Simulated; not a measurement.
SnRu3N (anti-perovskite, space group No. 221) at seven volumes, plane-wave PAW PBEsol, scaled uniformly. One row is withheld.

| V (Å³/atom) | P (GPa) |
|---|---|
| 12.012 | 31.92 |
| 12.408 | ? |
| 12.804 | 8.85 |
| 13.200 | 0.00 |
| 13.596 | -7.42 |
| 13.992 | -13.65 |
| 14.388 | -18.86 |

Fit the shown pressures and predict the withheld one.

Third-order Birch–Murnaghan: P = (3/2)B₀(x^(7/2) − x^(5/2))[1 + (3/4)(B′ − 4)(x − 1)] with x = (V₀/V)^(2/3). Least squares on the six rows gives V₀ = 13.200 Å³/atom, B₀ = 269.4 GPa, B′ = 4.82. At V = 12.408, x = 1.0421 and P = 19.36 GPa. The run itself gave 19.38 GPa.

Space group Pm-3m (anti-perovskite). The start of the workflow was typed in or built on a structure type; neither database checked (COD, Materials Project) lists it. Whether it is the stable phase at ambient conditions was not checked. The cell was relaxed with PBEsol under the symmetry of its start; whether a distortion lowers the energy is not shown. The workflow began spin-polarised and lost its moments. Spin–orbit coupling is left out wherever it is not named.

Potentials: the earlier of the program's two PAW sets. The files were generated under PBE; for other functionals the program regenerates the frozen cores, and for LDA and PBEsol the local potential too.
